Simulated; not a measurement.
**How far is this AlNi from the hull?**

Computed with DFT PBE, scalar-relativistic, plane waves, PAW. Settings: cutoff 420 eV, Γ-centred meshes spaced at most about 0.3 Å⁻¹, and about 0.25 Å⁻¹ or finer for metals (2π included), Gaussian smearing. No spin polarisation.

The zero of energy is the elements' standard structures at the same level; no fitted shifts are applied.

Temperature and zero-point effects are left out.

The competitors are the elements and 7 reference phases of this chemical system (from databases or known types: Al3Ni, Al3Ni2, Al3Ni5, Al4Ni3, AlNi, AlNi2, AlNi3), relaxed at the same level; other known phases may be missing.

The candidate was reached from: Al and Ni ordered on hcp sites.

```cif
data_structure
_symmetry_space_group_name_H-M 'P-6m2'
_symmetry_Int_Tables_number 187
_cell_length_a 2.7587
_cell_length_b 2.7587
_cell_length_c 3.8182
_cell_angle_alpha 90.000
_cell_angle_beta 90.000
_cell_angle_gamma 120.000
_cell_volume 25.17
loop_
_atom_site_label
_atom_site_type_symbol
_atom_site_symmetry_multiplicity
_atom_site_Wyckoff_symbol
_atom_site_fract_x
_atom_site_fract_y
_atom_site_fract_z
_atom_site_occupancy
Al1 Al 1 b 0.00000 0.00000 0.50000 1
Ni1 Ni 1 c 0.33333 0.66667 0.00000 1
```

Q: Where does it stand against these competitors?

A: Not the lowest form: another structure of the same formula lies lower. Its formation energy is -0.466 eV/atom. The lowest competing phase at this composition is this:

| phase | space group | source | share of atoms | ΔE_f (eV/atom) |
| --- | --- | --- | --- | --- |
| AlNi | P4/mmm (No. 123) | Materials Project | 1.0000 | -0.653 |

The candidate lies 187 meV/atom above this phase. The candidate matches no cell in the subsets of the Crystallography Open Database and the Materials Project at hand. It is metastable at best. Whether it is a true minimum wasn't tested by phonons. The Crystallography Open Database lists this formula in another space group (No. 221).
